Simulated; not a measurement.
# MnMoN2 and its competing phases

The calculation used DFT PBE, scalar-relativistic, plane waves, PAW. All cells share a 420 eV cutoff and Γ-centred k meshes spaced at most about 0.3 Å⁻¹ (about 0.25 or finer for metals, 2π included). Spin is collinear.

The zero of energy is the elements' standard structures at the same level (N₂ as a molecule); no fitted shifts are applied.

All energies are static (0 K, no zero-point motion). For metals, differences of a few meV/atom aren't resolved. Another magnetic order may lie lower.

The competitors are the elements and 11 reference phases of this chemical system (from databases or known types, among them Mn2N, Mn3N4, Mn4N, MnMoN2, MnN, Mo15N16, Mo2N, Mo3N4), relaxed at the same level; other known phases may be missing.

The candidate was reached from: LiVSe2 type (P-3m1).

```cif
data_structure
_symmetry_space_group_name_H-M 'P-3m1'
_symmetry_Int_Tables_number 164
_cell_length_a 2.8361
_cell_length_b 2.8361
_cell_length_c 5.3144
_cell_angle_alpha 90.000
_cell_angle_beta 90.000
_cell_angle_gamma 120.000
_cell_volume 37.02
loop_
_atom_site_label
_atom_site_type_symbol
_atom_site_symmetry_multiplicity
_atom_site_Wyckoff_symbol
_atom_site_fract_x
_atom_site_fract_y
_atom_site_fract_z
_atom_site_occupancy
Mn1 Mn 1 b 0.00000 0.00000 0.50000 1
Mo1 Mo 1 a 0.00000 0.00000 0.00000 1
N1 N 2 d 0.33333 0.66667 0.26967 1
```

**Question.** Where does it stand against these competitors?

**Answer.** Not the lowest form: another structure of the same formula lies lower. Its formation energy is -0.318 eV/atom. The lowest competing phase at this composition is this:

```csv
phase,space group,source,share of atoms,ΔE_f (eV/atom)
MnMoN2,P6_3/mmc (No. 194),Materials Project,1.0000,-0.347
```

The candidate lies 29 meV/atom above this phase (28 meV/atom from unrounded values). The candidate matches no cell in the subsets of the Crystallography Open Database and the Materials Project at hand. That margin is within the range where metastable phases are often made. Checks: no imaginary mode at Γ (other wave vectors untested). It carries parallel moments up to 2.0 μB.
